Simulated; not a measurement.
TaP:
```cif
data_P4Ta4
_chemical_formula_sum 'Ta4 P4'
_space_group_name_H-M_alt 'I41md'
_space_group_IT_number 109
_space_group_name_Hall 'I 4bw -2'
_cell_length_a 3.31012
_cell_length_b 3.31012
_cell_length_c 11.27663
_cell_angle_alpha 90.000
_cell_angle_beta 90.000
_cell_angle_gamma 90.000
loop_
_atom_site_label
_atom_site_type_symbol
_atom_site_symmetry_multiplicity
_atom_site_Wyckoff_symbol
_atom_site_fract_x
_atom_site_fract_y
_atom_site_fract_z
_atom_site_occupancy
Ta1 Ta 4 a 0.00000 0.00000 0.99937 1
P1 P 4 a 0.00000 0.00000 0.41663 1
```
(The calculation used a cell of 4 atoms; values per cell refer to that cell.)

Relaxed at zero pressure with PBEsol in a plane-wave PAW code.

Problem. The volume is lowered by 6 % and shape and atoms relax at that volume. What pressure results, and how do the axes share the change?

Solution. 15.3 GPa; a -1.7 %, b -1.7 %, c -2.8 %; the energy rises by 42 meV/atom.

Problem. Give the new structure.

Solution. 
Space group I4₁md (No. 109); a = b = 3.2546 Å, c = 10.9651 Å, α = β = γ = 90.00°

| atom | site | symmetry | x | y | z |
|---|---|---|---|---|---|
| Ta | 4a | 2mm. | 0.0000 | 0.0000 | 0.9990 |
| P | 4a | 2mm. | 0.0000 | 0.0000 | 0.4170 |

The phase is kept; no other phase was compared at this pressure.

Space group I4_1md. The workflow started from a Materials Project entry (that database holds measured and hypothetical structures alike); the Crystallography Open Database copy checked does not list it. COD files the formula under space group No. 141, so this cell is another polymorph or a model. Whether it is the stable phase at ambient conditions was not checked. The PBEsol relaxation kept the symmetry of its start; of distortions, only those at the zone centre were tested. The run is not spin-polarised. Scalar-relativistic: spin–orbit coupling is off unless named, which matters more the heavier the elements.

Potentials: the earlier of the program's two PAW sets. The files were generated under PBE; for other functionals the program regenerates the frozen cores, and for LDA and PBEsol the local potential too.
